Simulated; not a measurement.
Interlayer sliding in a free bilayer taken from bulk As (A7 type, space group R-3m): the upper half of the atoms below is shifted in the plane.

```yaml
crystal:
  lattice:
    - [3.78404, 0.00000, 0.00000]
    - [1.89202, 3.27708, 0.00000]
    - [0.00000, 0.00000, 19.65532]
  atoms:
    - { symbol: As, position: [0.66667, 0.66667, 0.37931] }
    - { symbol: As, position: [0.00000, 0.00000, 0.44578] }
    - { symbol: As, position: [0.33333, 0.33333, 0.55422] }
    - { symbol: As, position: [0.66667, 0.66667, 0.62069] }
```

In-plane vectors a = (3.784, 0.000) Å, b = (1.892, 3.277) Å, area 12.40 Å². The shift is s times the vector a + b (length 6.554 Å), so s = 1 restores the start. Atoms relax along the normal only. γ = [E(shift) − E(0)] / area.

Level of theory: PBE-D3(BJ) (plane waves to 420 eV, PAW, scalar-relativistic). k mesh 10×10×1 (Γ-centred), Fermi-Dirac smearing 0.05 eV. E is the zero-smearing estimate. As was relaxed with its symmetry unable to fall. The PAW data are the program's earlier set. γ is measured from zero shift.

### Question
Estimate the γ (meV/Å²) for s = 0.167, 0.250, 0.417, 0.500, 0.917.

### Answer
```csv
s,γ (meV/Å²)
0.167,15.5
0.250,17.0
0.417,18.3
0.500,23.1
0.917,10.2
```

(The slope of γ gives the shear force per area between the displaced halves; near zero shift its curvature is an elastic stiffness.)
